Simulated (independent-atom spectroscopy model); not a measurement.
SnO₂: microprobe k-ratios

Material: SnO₂, density 6.95 g/cm³ (nominal value). Simulated microprobe data: single-scattering Monte Carlo (8000 tracks, Dirac elastic cross sections, Joy-Luo stopping), k-ratios against notional pure-element standards, absorption on the way out, no fluorescence or Coster-Kronig feeding. H to Be give no line. Absorption of lines under 1 keV comes from tables that are poor there, so their k-ratios are uncertain by tens of per cent; lines near an edge of the matrix are ill-defined too.

Input settings:

```yaml
task: "epma"
elements: ["Sn", "O"]
counts: [1, 2]
density: 6.95   # g/cm^3
beam_energy: 20.0   # keV
take_off_angle: 40   # deg
```

Beam 20 keV at normal incidence, take-off angle 40°.

```
 line  mass share (%)  k-ratio  k / mass fraction  escaping fraction  mean depth (nm)
Sn Lα            78.8    0.736               0.93               0.86              380
 O Kα            21.2    0.102               0.48               0.20              440
```

Run: 0.81 s of CPU time on 1 thread of Intel(R) Xeon(R) Processor @ 2.60GHz (shared host), peak memory 0.87 GiB. The time includes the standards where they had not yet been cached.
